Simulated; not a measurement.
BN in space group P6_222 (No. 180; B on 3d, N on 3c) under volume change, plane-wave PAW r²SCAN, shape and atoms relaxed at each volume.

| V (Å³/atom) | E − E(relaxed) (meV/atom) | P (GPa) | gap on the k-mesh (eV) |
|---|---|---|---|
| 5.169 | (withheld) | (withheld) | (withheld) |
| 5.339 | 27.5 | 27.15 | 4.33 |
| 5.510 | 6.5 | 12.60 | 4.29 |
| 5.680 | 0.0 | 0.00 | 4.24 |
| 5.851 | 6.0 | -10.93 | 4.20 |
| 6.021 | 22.7 | -20.40 | 4.15 |
| 6.191 | (withheld) | (withheld) | (withheld) |

Task: Some entries are withheld; supply them.

Result: 
- 5.169, E − E(relaxed) (meV/atom): 65.1
- 5.169, P (GPa): 43.95
- 5.169, gap on the k-mesh (eV): 4.38
- 6.191, E − E(relaxed) (meV/atom): 48.9
- 6.191, P (GPa): -28.60
- 6.191, gap on the k-mesh (eV): 4.10

Task: What does a third-order Birch–Murnaghan fit give for V₀, B₀ and B′?

Result: V₀ = 5.68 Å³/atom, B₀ = 391 GPa, B′ = 3.8.

Task: How does the gap respond to pressure near equilibrium?

Result: dE_g/d ln V ≈ -1.5 eV, so dE_g/dP = −(dE_g/d ln V)/B₀ ≈ 4.0 meV/GPa (for the gap sampled on this mesh).

A made-up cell: these elements were put on the sites of a structure type; neither database checked (COD, Materials Project) lists it. It is not the phase usual at ambient conditions (space group No. 186, 194, 216). Symmetry was held in the r²SCAN relaxation; whether a distortion lowers the energy is not shown. Each atom is bonded to four of the other element in a three-dimensional network.

Potentials: the later of the program's two PAW sets.
